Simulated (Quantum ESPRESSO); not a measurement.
```
CdCl2
1.0
    3.70117     0.00000     0.00000
   -1.85059     3.20531     0.00000
    0.00000     0.00000    15.90000
Cl Cd
2 1
Cartesian
  1.85059   1.06844   1.49206
  0.00000   2.13687  -1.49206
  0.00000   0.00000   0.00000
```

The PBEsol cell relaxed from Materials Project entry mp-22881 was given a biaxial strain of -3 % in the plane, and the atoms were relaxed again, with the Coulomb interaction truncated along z.

### Question
What does PBEsol (pw.x of Quantum ESPRESSO, ONCV potentials, without SOC) give for the electronic structure near the Fermi level?

### Answer
The PBEsol gap is direct, 4.03 eV at Γ. The valence-band maximum lies 7.79 eV below the vacuum level. Spin-orbit splittings are left out.

This is a model layer cut from the bulk structure; whether it is stable on its own was not checked.
